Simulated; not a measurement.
EuNbO$_{3}$:
```yaml
crystal:
  lattice:
    - [4.00756, 0.00000, 0.00000]
    - [0.00000, 4.00756, 0.00000]
    - [0.00000, 0.00000, 4.00756]
  atoms:
    - { symbol: Eu, position: [0.50000, 0.50000, 0.50000], spin: 6.9 }
    - { symbol: Nb, position: [0.00000, 0.00000, 0.00000], spin: -0.1 }
    - { symbol: O, position: [0.50000, 0.00000, 0.00000] }
    - { symbol: O, position: [0.00000, 0.50000, 0.00000] }
    - { symbol: O, position: [0.00000, 0.00000, 0.50000] }
```

Relaxed with PBEsol. Special points in fractions of this cell's reciprocal vectors: Γ (0.000, 0.000, 0.000); X (0.000, 0.500, 0.000); M (0.500, 0.500, 0.000); R (0.500, 0.500, 0.500).

### Question
List the band energies nearest the Fermi level at these points for DFT-PBEsol with PAW potentials.

### Answer
In eV from the Fermi level; about four levels below and three above (degenerate sets whole), none deeper than 8.9 eV; points with the same levels are listed once. The self-consistent run used a 10×10×10 k-mesh with 0.05 eV Gaussian smearing. The Fermi level is not converged in the mesh (15.30 eV here, 15.47 eV on 8×8×8 in nearly the same cell), so the zero of these energies is approximate.

```tsv
k	below	above
Γ ↑	-0.45 -0.45 -0.45 -0.39 -0.39 -0.39	0.63 0.63 1.09
X ↑	-0.54 -0.54 -0.44 -0.44 -0.12	1.54 1.54 2.49
M ↑	-0.54 -0.53 -0.51 -0.51 -0.49	1.54 1.54 2.09
R ↑	-0.48 -0.42 -0.42 -0.42	2.04 2.04 2.04
Γ ↓	-4.16 -4.16 -4.16 -1.35 -1.35 -1.35	1.38 1.38 1.59
X ↓	-5.71 -4.38 -4.38 -1.06	1.40 1.40 3.11
M ↓	-5.25 -5.25 -4.84 -3.89	1.46 1.46 2.31
R ↓	-7.50 -7.50 -7.50 -3.84 -3.84 -3.84	2.69 2.69 2.69
```

Space group Pm-3m (cubic perovskite). The workflow started from an entry of the Crystallography Open Database (COD, 500 K), which files this formula under 3 space groups. Whether it is the stable phase at ambient conditions was not checked. The cell was relaxed with PBEsol under the symmetry of its start; its stability against distortions is not shown here. Magnetic state: ferromagnetic, chosen from 4 collinear starts compared on coarse meshes (ties went to the first, and starts can fall back to one state), not a proven ground state. The 4f shell is in the valence, and the state reached may lie above the lowest one. No Hubbard U is applied. The compound may be a true metal, but semilocal functionals without U, or a wrong spin order, can also close a gap. Scalar-relativistic: spin–orbit coupling is off unless named, which matters more the heavier the elements.

Potentials: the later of the program's two PAW sets.
